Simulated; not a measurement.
According to DFT-PBE with PAW potentials, MnGa in the hexagonal phase (P6/mmm; Mn on 3f, Ga on 2d, Ga on 1a) relaxes to a = 4.916 Å, c = 4.223 Å. Its formation energy from the elements is 0.015 eV/atom, with no fitted shifts.

Electronic character: metallic (no gap). The magnetic state found is non-magnetic (starting moments vanished).

The start of the workflow was typed in or built on a structure type; neither database checked (COD, Materials Project) lists it. Its standing as an ambient phase is unchecked. The cell was relaxed with PBE under the symmetry of its start; its stability against distortions is not shown here. The workflow began spin-polarised and lost its moments. Axis ratios of metals converge slowly with the k-mesh, so a and c are less sure than the volume. The references are the lowest solids computed at this level, not always the standard phases. Scalar-relativistic: spin–orbit coupling is off unless named, which matters more the heavier the elements.

Potentials: the earlier of the program's two PAW sets.
